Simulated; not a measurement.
AlN (rock salt, space group No. 225), a = b = c = 4.045 Å, α = β = γ = 90.00°; the cell used has 2 atoms.

Relaxed with PBEsol.

### Question
Which orbitals make up the states near the band edges in PBEsol in a plane-wave PAW code?

### Answer
Top 1 eV of the valence band: N 2p 94 %. Bottom 1 eV of the conduction band: Al 3s 63 %, Al 3p 8 %, N 2s 8 %, outside the projected shells 20 %. Projections are on Löwdin-orthogonalised atomic valence shells; empty p or d shells of many metals are not among them.

### Question
Tabulate the density of states.

### Answer
States/eV per cell of 2 atoms, in 0.25 eV bins, energy from the valence-band maximum.

```tsv
E (eV)	total	N 2p	Al 3p	Al 3s
-7.85	0.23	0.15	0.01	0.06
-7.60	0.30	0.20	0.03	0.07
-7.35	0.43	0.28	0.06	0.08
-7.10	0.65	0.41	0.13	0.09
-6.85	1.02	0.63	0.24	0.10
-6.60	1.20	0.74	0.27	0.11
-6.35	1.03	0.64	0.19	0.11
-6.10	0.53	0.33	0.08	0.05
-5.85	0.35	0.22	0.04	0.04
-5.60	0.46	0.30	0.07	0.04
-5.35	0.54	0.35	0.10	0.04
-5.10	0.56	0.37	0.11	0.04
-4.85	0.57	0.38	0.11	0.03
-4.60	0.58	0.39	0.11	0.03
-4.35	0.59	0.40	0.11	0.03
-4.10	0.58	0.40	0.11	0.03
-3.85	0.60	0.43	0.11	0.03
-3.60	0.70	0.51	0.11	0.04
-3.35	0.76	0.56	0.11	0.04
-3.10	0.87	0.66	0.13	0.05
-2.85	1.11	0.86	0.16	0.05
-2.60	1.19	0.95	0.17	0.04
-2.35	1.18	0.97	0.15	0.03
-2.10	1.19	0.99	0.13	0.03
-1.85	1.19	1.02	0.12	0.02
-1.60	1.20	1.06	0.10	0.01
-1.35	1.24	1.12	0.08	0.01
-1.10	1.13	1.05	0.05	0.01
-0.85	0.75	0.70	0.03	0.00
-0.60	0.55	0.52	0.02	0.00
-0.35	0.39	0.37	0.01	0.00
-0.10	0.16	0.15	0.01	0.00
0.15	0.00	0.00	0.00	0.00
0.40	0.00	0.00	0.00	0.00
0.65	0.00	0.00	0.00	0.00
0.90	0.00	0.00	0.00	0.00
1.15	0.00	0.00	0.00	0.00
1.40	0.00	0.00	0.00	0.00
1.65	0.00	0.00	0.00	0.00
1.90	0.00	0.00	0.00	0.00
2.15	0.00	0.00	0.00	0.00
2.40	0.00	0.00	0.00	0.00
2.65	0.00	0.00	0.00	0.00
2.90	0.00	0.00	0.00	0.00
3.15	0.00	0.00	0.00	0.00
3.40	0.00	0.00	0.00	0.00
3.65	0.00	0.00	0.00	0.00
3.90	0.00	0.00	0.00	0.00
4.15	0.00	0.00	0.00	0.00
4.40	0.00	0.00	0.00	0.00
4.65	0.02	0.00	0.00	0.02
4.90	0.07	0.00	0.00	0.05
5.15	0.12	0.00	0.01	0.08
5.40	0.19	0.00	0.02	0.10
5.65	0.25	0.01	0.03	0.12
5.90	0.31	0.01	0.04	0.13
6.15	0.41	0.02	0.08	0.16
6.40	0.56	0.03	0.14	0.17
6.65	0.69	0.04	0.19	0.18
6.90	0.91	0.07	0.27	0.20
7.15	1.14	0.10	0.38	0.22
7.40	1.23	0.12	0.40	0.24
7.65	1.18	0.13	0.35	0.27
7.90	1.21	0.16	0.32	0.35
8.15	0.74	0.09	0.21	0.19
8.40	0.52	0.07	0.14	0.12
8.65	0.41	0.06	0.09	0.10
8.90	0.52	0.08	0.13	0.13
9.15	0.91	0.15	0.28	0.23
9.40	1.09	0.17	0.38	0.29
```

Space group Fm-3m (rock salt). This is a known high-pressure phase of the composition, computed here at zero pressure and temperature. The PBEsol relaxation kept the symmetry of its start; phonons on a q-mesh show no instability. The volume moved by -16 % from the start of the relaxation.

Potentials: the earlier of the program's two PAW sets. The files were generated under PBE; for other functionals the program regenerates the frozen cores, and for LDA and PBEsol the local potential too.
